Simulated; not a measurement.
Input:

SiO₂:
```cif
data_O6Si3
_chemical_formula_sum 'Si3 O6'
_space_group_name_H-M_alt 'P6222'
_space_group_IT_number 180
_space_group_name_Hall 'P 62 2 (0 0 4)'
_cell_length_a 5.05941
_cell_length_b 5.05941
_cell_length_c 5.54076
_cell_angle_alpha 90.000
_cell_angle_beta 90.000
_cell_angle_gamma 120.000
loop_
_atom_site_label
_atom_site_type_symbol
_atom_site_symmetry_multiplicity
_atom_site_Wyckoff_symbol
_atom_site_fract_x
_atom_site_fract_y
_atom_site_fract_z
_atom_site_occupancy
Si1 Si 3 c 0.50000 0.00000 0.00000 1
O1 O 6 j 0.41650 0.20825 0.16667 1
```

This is the r²SCAN-relaxed structure.

Task: All from plane-wave PAW r²SCAN, unless another level is named. Predict the Bader charges.

Result: Si +3.37, O -1.69 e.

Space group P6_222. This is a known high-temperature phase of the composition, computed here at zero pressure and temperature. The r²SCAN relaxation kept the symmetry of its start; its stability against distortions is not shown here.

Potentials: the later of the program's two PAW sets.
